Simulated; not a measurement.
With the unnamed program at the PBE level (PAW), LiNbO3 in the trigonal phase (R3c; Li on 6a, Nb on 6a, O on 18b) relaxes to a = 5.189 Å, c = 14.015 Å. Against the elements it lies at -2.56 eV/atom, with no fitted shifts.

It is gapped at this level: 3.53 eV (indirect). Gap from PBE with spin–orbit coupling: 3.49 eV. The electron mass is 0.64, 1.0, 8.6 mₑ (principal values).

The bulk modulus is 97.9 GPa.

The cell was relaxed with PBE under the symmetry of its start. The run is not spin-polarised. The references are the lowest solids computed at this level, not always the standard phases (solids in place of the gases). Scalar-relativistic: spin–orbit coupling is off unless named, which matters more the heavier the elements.

Potentials: the later of the program's two PAW sets.
